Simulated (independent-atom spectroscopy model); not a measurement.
Calculated for a thin film: kinematic factor at the mean atomic weight, Rutherford cross section in the laboratory frame with L'Ecuyer screening, area = atoms × cross section. Energy loss, isotope splitting and nuclear resonances are left out, resolution is ideal, and atoms about as light as the ion give no peak. Conditions: 0.3 MeV ¹H ions, scattering angle 160°.

Question: Which composition gives this spectrum?

```
energy (keV)  relative intensity
       280.7               100.0
       284.3                86.9
       286.9                61.0
```

In this model the signal per atom, relative to the largest, is 0.547 for the peak at 280.7, 0.712 for the peak at 284.3, 1.00 for the peak at 286.9.

A. SrNi₃Ge₂
B. SrNi₂Ge
C. SrNi₂Ge₂
D. SrNiGe

Answer: A. Assignments: 280.7 Ni, 284.3 Ge, 286.9 Sr. Intensity over signal per atom gives Ni 100.0/0.547 ≈ 180, Ge 86.9/0.712 ≈ 120, Sr 61.0/1.00 ≈ 61, in the ratio 3 : 2 : 1.
